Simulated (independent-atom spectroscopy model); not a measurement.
Calculated for a thin film: kinematic factor at the mean atomic weight, Rutherford cross section in the laboratory frame with L'Ecuyer screening, area = atoms × cross section. Energy loss, isotope splitting and nuclear resonances are left out, resolution is ideal, and atoms about as light as the ion give no peak. Conditions: 3 MeV ⁷Li ions, scattering angle 150°.

Q: Which composition gives this spectrum?

| energy (keV) | relative intensity |
| --- | --- |
| 988 | 4.5 |
| 2089 | 43.9 |
| 2491 | 100.0 |

In this model the signal per atom, relative to the largest, is 0.0360 for the peak at 988, 0.293 for the peak at 2089, 1.00 for the peak at 2491.

A. Pr₂Mg₃Ge₆
B. Pr₂MgGe₂
C. Pr₄Mg₇Ge₆
D. Pr₄Mg₅Ge₆

A: D. Assignments: 988 Mg, 2089 Ge, 2491 Pr. Intensity over signal per atom gives Mg 4.5/0.0360 ≈ 120, Ge 43.9/0.293 ≈ 150, Pr 100.0/1.00 ≈ 100, in the ratio 5 : 6 : 4.
